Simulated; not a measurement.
EuCuO$_{2}$:
```yaml
crystal:
  lattice:
    - [1.83335, 1.05849, 5.62239]
    - [-1.83335, 1.05849, 5.62239]
    - [0.00000, -2.11697, 5.62239]
  atoms:
    - { symbol: Cu, position: [0.00000, 0.00000, 0.00000], spin: -0.1 }
    - { symbol: Eu, position: [0.50000, 0.50000, 0.50000], spin: 6.2 }
    - { symbol: O, position: [0.10601, 0.10601, 0.10601], spin: -0.1 }
    - { symbol: O, position: [0.89399, 0.89399, 0.89399], spin: -0.1 }
```

Relaxed with r²SCAN. Special points in fractions of this cell's reciprocal vectors: Γ (0.000, 0.000, 0.000); T (0.500, 0.500, 0.500); H2 (0.810, 0.190, 0.500); H0 (0.500, -0.190, 0.190); L (0.500, 0.000, 0.000); S0 (0.345, -0.345, 0.000); S2 (0.655, 0.000, 0.345); F (0.500, 0.000, 0.500).

Q: List the band energies nearest the Fermi level at these points for the unnamed program at the r²SCAN level (PAW).

A: In eV from the Fermi level; about four levels below and three above (degenerate sets whole), none deeper than 8.9 eV; points with the same levels are listed once.

| k | below | above |
|---|---|---|
| Γ ↑ | -1.15 -1.15 -1.10 -0.50 -0.50 | 0.16 2.71 5.14 5.14 |
| T ↑ | -1.52 -1.52 -1.17 -1.17 -1.13 | 0.03 0.13 0.13 |
| H2 ↑ | -0.96 -0.82 -0.81 -0.52 | 0.15 3.63 4.40 |
| L ↑ | -1.01 -0.87 -0.54 -0.24 | 0.32 2.58 4.42 |
| S0 ↑ | -0.97 -0.83 -0.80 -0.51 | 0.17 3.54 4.46 |
| F ↑ | -0.87 -0.87 -0.63 -0.08 | 3.62 4.44 5.07 |
| Γ ↓ | -1.76 -1.76 -1.31 -1.31 | 2.79 4.40 4.69 |
| T ↓ | -1.76 -1.76 -0.63 -0.63 | 3.77 4.51 4.76 |
| H2 ↓ | -1.66 -1.03 -0.81 -0.66 | 3.74 3.77 4.57 |
| L ↓ | -1.54 -0.76 -0.70 -0.70 | 2.76 4.17 4.73 |
| S0 ↓ | -1.68 -1.03 -0.77 -0.67 | 3.69 3.80 4.56 |
| F ↓ | -1.54 -1.20 -1.03 -0.73 | 3.03 4.58 4.75 |

Space group R-3m. The workflow started from an entry of the Crystallography Open Database (COD). Its standing as an ambient phase is unchecked. Symmetry was held in the r²SCAN relaxation; its stability against distortions is not shown here. Magnetic state: ferromagnetic, the only order run, not a proven ground state. Caveat: open 4f shells can settle in a state that is not the lowest. Other orbital occupations within this spin state were not tried. No Hubbard U is applied. The compound may be a true metal, but semilocal functionals without U, or a wrong spin order, can also close a gap. Scalar-relativistic: spin–orbit coupling is off unless named, which matters more the heavier the elements.

Potentials: the later of the program's two PAW sets.
